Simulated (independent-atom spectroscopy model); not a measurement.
## X-ray reflectivity of Hf / SiO₂

Calculated: specular X-ray reflectivity by Parratt recursion with Névot-Croce roughness and Henke factors; no beam divergence or background; θ is the grazing angle of incidence, not 2θ. Photon energy 10000 eV; layers from the top.

| layer | density (g/cm³) | thickness (nm) | roughness of its top (nm) |
| --- | --- | --- | --- |
| Hf | 12.72 | 24 | 0.42 |
| SiO₂ | 2.2 | substrate | 0.34 |

(θ (°), log₁₀ R): (0.080, -0.03), (0.110, -0.05), (0.140, -0.06), (0.170, -0.08), (0.200, -0.10), (0.230, -0.12), (0.260, -0.15), (0.290, -0.20), (0.320, -0.28), (0.350, -0.47), (0.380, -0.81), (0.410, -0.93), (0.440, -1.30), (0.470, -1.56), (0.500, -1.41), (0.530, -1.62), (0.560, -2.18), (0.590, -2.02), (0.620, -1.84), (0.650, -2.06), (0.680, -2.69), (0.710, -2.53), (0.740, -2.23), (0.770, -2.33), (0.800, -2.87), (0.830, -3.17), (0.860, -2.65), (0.890, -2.57), (0.920, -2.87), (0.950, -3.66), (0.980, -3.23), (1.010, -2.87), (1.040, -2.94), (1.070, -3.44), (1.100, -4.09), (1.130, -3.34), (1.160, -3.14), (1.190, -3.32), (1.220, -4.03), (1.250, -4.15)

The reflectivity stays below one half from 0.35° on. Away from its ends the grid shows 6 minima deeper than 0.02 in log₁₀ R, and log₁₀ R is -4.1 at 1.25°.
